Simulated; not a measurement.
A starting guess for Al$_{2}$W:

```
CELL_PARAMETERS angstrom
      0.00000     4.12910     4.54490
      2.43460     0.00000     4.54490
      2.43460     4.12910     0.00000
ATOMIC_POSITIONS crystal
  Al 0.07906 0.42094 0.07906
  Al 0.42094 0.07906 0.42094
  Al 0.17094 0.82906 0.17094
  Al 0.82906 0.17094 0.82906
  W  0.75000 0.75000 0.75000
  W  0.50000 0.50000 0.50000
```

Problem. What pressure and largest force component does plane-wave PAW PBE find here?

Solution. 2.2 GPa and 0.38 eV/Å.

Problem. Cell and atoms are relaxed under the start's symmetry. What changes?

Solution. The volume grows by 1.4 % and the energy changes by -14 meV/atom; space group Fddd. Structure at the end of this first relaxation, on a coarse k-mesh:
```
CELL_PARAMETERS angstrom
      0.00000     4.17354     4.47489
      2.47972     0.00000     4.47489
      2.47972     4.17354     0.00000
ATOMIC_POSITIONS crystal
  Al 0.08309 0.41691 0.08309
  Al 0.41691 0.08309 0.41691
  Al 0.16691 0.83309 0.16691
  Al 0.83309 0.16691 0.83309
  W  0.75000 0.75000 0.75000
  W  0.50000 0.50000 0.50000
```

The start of the workflow was typed in or built on a structure type; neither database checked (COD, Materials Project) lists it. Its standing as an ambient phase is unchecked. The PBE relaxation kept the symmetry of its start; its stability against distortions is not shown here. The run is not spin-polarised. Scalar-relativistic: spin–orbit coupling is off unless named, which matters more the heavier the elements.

Potentials: the later of the program's two PAW sets.
